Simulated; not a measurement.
CsBr (CsCl type, Pm-3m) under volume change, plane-wave PAW PBE, scaled uniformly.

```json
[
 {"V (Å³/atom)": "38.482", "E − E(relaxed) (meV/atom)": "15.9", "P (GPa)": "1.47", "gap on the k-mesh (eV)": "4.61"},
 {"V (Å³/atom)": "39.750", "E − E(relaxed) (meV/atom)": "6.6", "P (GPa)": "0.89", "gap on the k-mesh (eV)": "4.49"},
 {"V (Å³/atom)": "41.019", "E − E(relaxed) (meV/atom)": "1.6", "P (GPa)": "0.41", "gap on the k-mesh (eV)": "4.37"},
 {"V (Å³/atom)": "42.287", "E − E(relaxed) (meV/atom)": "0.0", "P (GPa)": "0.00", "gap on the k-mesh (eV)": "4.25"},
 {"V (Å³/atom)": "43.556", "E − E(relaxed) (meV/atom)": "[?]", "P (GPa)": "[?]", "gap on the k-mesh (eV)": "[?]"},
 {"V (Å³/atom)": "44.825", "E − E(relaxed) (meV/atom)": "[?]", "P (GPa)": "[?]", "gap on the k-mesh (eV)": "[?]"},
 {"V (Å³/atom)": "46.093", "E − E(relaxed) (meV/atom)": "10.9", "P (GPa)": "-0.85", "gap on the k-mesh (eV)": "3.96"}
]
```

Problem. Some entries are withheld; supply them.

Solution. 
- 44.825, E − E(relaxed) (meV/atom): 5.1
- 44.825, P (GPa): -0.61
- 44.825, gap on the k-mesh (eV): 4.05
- 43.556, E − E(relaxed) (meV/atom): 1.3
- 43.556, P (GPa): -0.33
- 43.556, gap on the k-mesh (eV): 4.15

Problem. What does a third-order Birch–Murnaghan fit give for V₀, B₀ and B′?

Solution. V₀ = 42.30 Å³/atom, B₀ = 12.2 GPa, B′ = 5.1.

Problem. How does the gap respond to pressure near equilibrium?

Solution. dE_g/d ln V ≈ -3.6 eV, so dE_g/dP = −(dE_g/d ln V)/B₀ ≈ 300 meV/GPa (for the gap sampled on this mesh).

The PBE relaxation kept the symmetry of its start. Spin–orbit coupling is left out wherever it is not named.

Potentials: the later of the program's two PAW sets.
